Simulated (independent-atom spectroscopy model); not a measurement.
X-ray reflectivity of Nb / TiSi₂ / SiC / MgO

Calculated: specular X-ray reflectivity by Parratt recursion with Névot-Croce roughness and Henke factors; no beam divergence or background; θ is the grazing angle of incidence, not 2θ. Photon energy 8047.8 eV; layers from the top.

| layer | density (g/cm³) | thickness (nm) | roughness of its top (nm) |
| --- | --- | --- | --- |
| Nb | 8.54 | 15.3 | 0.94 |
| TiSi₂ | 3.57 | 16.8 | 0.94 |
| SiC | 2.8 | 24.2 | 0.39 |
| MgO | 3.58 | substrate | 0.49 |

| θ (°) | log₁₀ R |
| --- | --- |
| 0.07 | -0.01 |
| 0.09 | -0.01 |
| 0.11 | -0.02 |
| 0.13 | -0.02 |
| 0.15 | -0.02 |
| 0.17 | -0.03 |
| 0.19 | -0.03 |
| 0.21 | -0.04 |
| 0.23 | -0.04 |
| 0.25 | -0.05 |
| 0.27 | -0.05 |
| 0.29 | -0.06 |
| 0.31 | -0.08 |
| 0.33 | -0.10 |
| 0.35 | -0.12 |
| 0.37 | -0.16 |
| 0.39 | -0.22 |
| 0.41 | -0.35 |
| 0.43 | -0.54 |
| 0.45 | -0.86 |
| 0.47 | -1.39 |
| 0.49 | -1.67 |
| 0.51 | -1.76 |
| 0.53 | -1.61 |
| 0.55 | -1.40 |
| 0.57 | -1.39 |
| 0.59 | -1.50 |
| 0.61 | -1.61 |
| 0.63 | -1.78 |
| 0.65 | -2.16 |
| 0.67 | -2.63 |
| 0.69 | -2.66 |
| 0.71 | -2.78 |
| 0.73 | -2.87 |
| 0.75 | -2.58 |
| 0.77 | -2.45 |
| 0.79 | -2.47 |
| 0.81 | -2.43 |
| 0.83 | -2.38 |
| 0.85 | -2.49 |
| 0.87 | -2.80 |
| 0.89 | -3.14 |
| 0.91 | -3.28 |
| 0.93 | -3.56 |
| 0.95 | -3.92 |
| 0.97 | -3.63 |
| 0.99 | -3.55 |
| 1.01 | -3.71 |
| 1.03 | -3.50 |
| 1.05 | -3.24 |
| 1.07 | -3.21 |
| 1.09 | -3.36 |
| 1.11 | -3.51 |
| 1.13 | -3.58 |
| 1.15 | -3.81 |
| 1.17 | -4.41 |
| 1.19 | -4.56 |
| 1.21 | -4.26 |
| 1.23 | -4.48 |
| 1.25 | -5.11 |

The reflectivity stays below one half from 0.41° on. Away from its ends the grid shows 5 minima deeper than 0.02 in log₁₀ R, and log₁₀ R is -5.1 at 1.25°. Above the critical angle this step would barely resolve the fastest fringes.
